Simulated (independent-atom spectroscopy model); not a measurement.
## Ion backscattering of Cs₂TlSbCl₆

Material: Cs₂TlSbCl₆, density 3.557 g/cm³ (from a DFT-relaxed cell). Calculated for a thin film: kinematic factor at the mean atomic weight, Rutherford cross section in the laboratory frame with L'Ecuyer screening, area = atoms × cross section. Energy loss, isotope splitting and nuclear resonances are left out, resolution is ideal, and atoms about as light as the ion give no peak.

Conditions: 0.2 MeV ¹H ions, scattering angle 170°.

```
energy (keV)  assignment  relative intensity  kinematic factor  cross section (b/sr)
       178.7          Cl                28.6            0.8933                  9.39
       193.5          Sb                41.4            0.9677                  81.6
       194.1          Cs                95.7            0.9704                  94.4
       196.1          Tl               100.0            0.9806                   197
```

Question: How do the shares of the listed intensity compare with the atomic fractions?

Answer: Tl: 37.6 % of the intensity, 10.0 % of the atoms; Cs: 36.0 % of the intensity, 20.0 % of the atoms; Sb: 15.6 % of the intensity, 10.0 % of the atoms; Cl: 10.8 % of the intensity, 60.0 % of the atoms. The Rutherford cross section grows roughly as Z².
